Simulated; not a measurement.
**PaS (NiAs-type structure)**

Method: PBEsol, scalar-relativistic; collinear spin; PAW, 420 eV, 10×10×4 k-mesh, Gaussian smearing of 0.05 eV. The datasets are the program's generated set soft_2.

```
Pa S
1.0
     3.44834    0.00000    0.00000
    -1.72417    2.98635    0.00000
     0.00000    0.00000    7.79483
Pa S
2 2
Direct
  0.00000 0.00000 0.00000
  0.00000 0.00000 0.50000
  0.33333 0.66667 0.25000
  0.66667 0.33333 0.75000
```

This is a trial structure: such lanthanide and actinide compounds mostly take the rock-salt structure.

Magnetic state: non-magnetic, site spin moments none.

The run above is the reference. The same cell was run again with other input settings; several of them aren't fit for production, so the rows show the settings' effect and aren't properties of the material.

| keys changed | outcome | ΔE (meV/atom) | P (GPa) | gap on the mesh (eV) | cell moment (μB) | largest force component (eV/Å) | SCF iterations | rough core-seconds | new warnings |
| --- | --- | --- | --- | --- | --- | --- | --- | --- | --- |
| none (reference) | converged | 0.0 | 0.0 | metal | 0.00 | 0.000 | – | – | – |
| scf.occupations.method: "gaussian" → "fermi_dirac"; scf.occupations.width: 0.05 → 0.2 | converged | -2.0 | 1.4 | metal | 0.00 | 0.000 | 11 | 18 | – |

ΔE is the energy with the smearing extrapolated to zero. It is left out where the change alters the Hamiltonian or the spin treatment. The varied runs start from atomic densities (corrected by the program's trained start where that serves), with the default search for lower states unless a row changes it.

What happens with these changes: scf.lower_state_search: "off"; scf.occupations.width: 0.05 → 0.01?

outcome converged, ΔE (meV/atom) 0.1, P (GPa) 0.0, gap on the mesh (eV) metal, cell moment (μB) 0.12, largest force component (eV/Å) 0.000, SCF iterations 22, rough core-seconds 28.

1 further run (cut off, refused for memory, with changed atoms or starts, or in doubt) is left out.

Of the reference: These numbers lack spin–orbit coupling. The run wasn't fully tested for a lower electronic state. The starting moments died out; a magnetic state reached from other starts isn't excluded.

Hardware used for the timed run behind this: 4 threads of Arm Neoverse V2. The host was shared with other jobs. The program was a development build.
